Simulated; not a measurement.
NaCl (rock salt), relaxed and computed with several functionals (plane waves, PAW). Much of their spread follows the volume that each gives.

```csv
functional,V (Å³/atom),B₀ by P(V) fit (GPa)
HSE06,22.57,25.0
PBE,23.10,23.6
PBEsol,21.97,25.9
LDA,20.39,32.1
r²SCAN,22.04,?
```

Task: Fit a straight line to ln B₀ against ln V and predict the withheld value.

Result: Least squares on the 4 shown rows: ln B₀ = -2.46 × ln V + (10.878), with a scatter of 1 %. For r²SCAN this gives 26.3. The run itself gave 27.5, outside the scatter: the line misses something about this case.

All cells were relaxed under the symmetry of their starts (and spin orders); stability against distortions was not tested throughout.

Potentials: the earlier of the program's two PAW sets. The files were generated under PBE; for other functionals the program regenerates the frozen cores, and for LDA and PBEsol the local potential too.

The program is a plane-wave DFT code.
